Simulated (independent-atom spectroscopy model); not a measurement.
## X-ray fluorescence of LiCu₂O₂

Material: LiCu₂O₂, density 5.53 g/cm³ (from a DFT-relaxed cell). Simulated primary fluorescence of a thick homogeneous sample (Sherman equation, xraylib cascade cross sections); no secondary enhancement or detector response. Only a fixed set of main lines is modelled (Kα, Kβ; from Sc Lℓ, Lη, Lα, Lβ1-4,6,15, Lγ1-3; from Gd Mα and Mβ, which are rough), and Siegbahn partners within 80 eV are merged at their weighted mean. Lines under 1 keV or 0.3 % are left out.

Input settings:

```yaml
task: "xrf"
elements: ["Li", "Cu", "O"]
counts: [1, 2, 2]
density: 5.53   # g/cm^3
photon_energy: 17.479   # keV
incidence_angle: 60   # deg
take_off_angle: 40   # deg
```

Conditions: 17.479 keV photons, incidence 60°, take-off 40° from the surface.

```
energy (keV)  assignment  relative intensity  depth (μm)
       8.041    Cu Kα1,2               100.0          17
       8.905    Cu Kβ1,3                15.7          20
```

The depth is the 1/e sampling depth of each line in this geometry.

No peak is listed for Li, O: its lines are not excited, lie outside the range or fall under the cut.
